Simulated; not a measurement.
Question: Volume from PBE minus that from PBEsol (% of the latter), each on its own relaxed cell (plane waves, PAW; no spin–orbit coupling, no Hubbard U), over 70 phases of the class «crystals with elements from indium on»: what sign and size do you expect?

Answer: Mean 4.0 %, median 3.7 %, mean absolute 4.0 %; eight in ten lie between 2.8 and 5.7 %, and 99 % are above zero (the one exception, AlIr, compares two unlike minima).

Some cases that may be named, with their rank among the 70 from the lowest: AlIr, Cmcm (Al on 4c, Ir on 4c) -0.8 % (rank 1; the atoms settled at clearly different internal positions with the two functionals, so this is not the functionals' effect on one structure); LaB6, Pm-3m (La on 1a, B on 6f) 1.8 % (rank 2); ZrIr, rock salt 3.7 % (rank 35); TeMo, CsCl type 3.7 % (rank 36); Bi, A7 (α-As type) 7.1 % (rank 69); In, diamond 8.0 % (rank 70).

The phases are those computed here (of each formula those with measured values and the lowest at some level), not a balanced benchmark, and neither functional is the truth. Pairs that end in unlike spin orders or cells of unlike shape (c/a over 6 % apart, 30 % for weakly bound crystals), magnets with 4f shells, solids of gases and phases set aside for tests are left out.

3 of the phases carry moments, in the orders computed and without U.

Typed or built starts, not in the databases checked: AlIr, Cmcm (Al on 4c, Ir on 4c); ZrIr, rock salt; TeMo, CsCl type; In, diamond. Not the usual ambient phase: In, diamond. Unstable at this level: In, diamond with PBEsol. All cells were relaxed under the symmetry of their starts (and spin orders); stability against distortions was not tested throughout. Named crystals with no word on spin ran without spin polarisation. Scalar-relativistic: spin–orbit coupling is off unless named, which matters more the heavier the elements.

Potentials: the earlier of the program's two PAW sets. The files were generated under PBE; for other functionals the program regenerates the frozen cores, and for LDA and PBEsol the local potential too.

The program is a plane-wave DFT code.
